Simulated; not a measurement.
A starting guess for AlC$_{2}$N:

```
CELL_PARAMETERS angstrom
      1.46702     0.84698     4.79430
     -1.46702     0.84698     4.79430
      0.00000    -1.69397     4.79430
ATOMIC_POSITIONS crystal
  Al 0.00000 0.00000 0.00000
  N  0.87500 0.87500 0.87500
  C  0.50000 0.50000 0.50000
  C  0.37497 0.37497 0.37497
```

Question: What pressure and largest force component does plane-wave PAW PBE find here?

Answer: 12.0 GPa and 6.56 eV/Å.

Question: Cell and atoms are relaxed under the start's symmetry. What changes?

Answer: The volume grows by 3.0 % and the energy changes by -516 meV/atom; space group R3m. Structure at the end of this first relaxation, on a coarse k-mesh:
```
CELL_PARAMETERS angstrom
      1.48925     0.85982     4.79378
     -1.48925     0.85982     4.79378
      0.00000    -1.71964     4.79378
ATOMIC_POSITIONS crystal
  Al 0.00225 0.00225 0.00225
  N  0.86915 0.86915 0.86915
  C  0.48657 0.48657 0.48657
  C  0.39199 0.39199 0.39199
```

The start of the workflow was typed in or built on a structure type; neither database checked (COD, Materials Project) lists it. Its standing as an ambient phase is unchecked. Symmetry was held in the PBE relaxation; whether a distortion lowers the energy is not shown. Its formation energy is positive at this level, so the cell may be metastable or incomplete.

Potentials: the earlier of the program's two PAW sets.
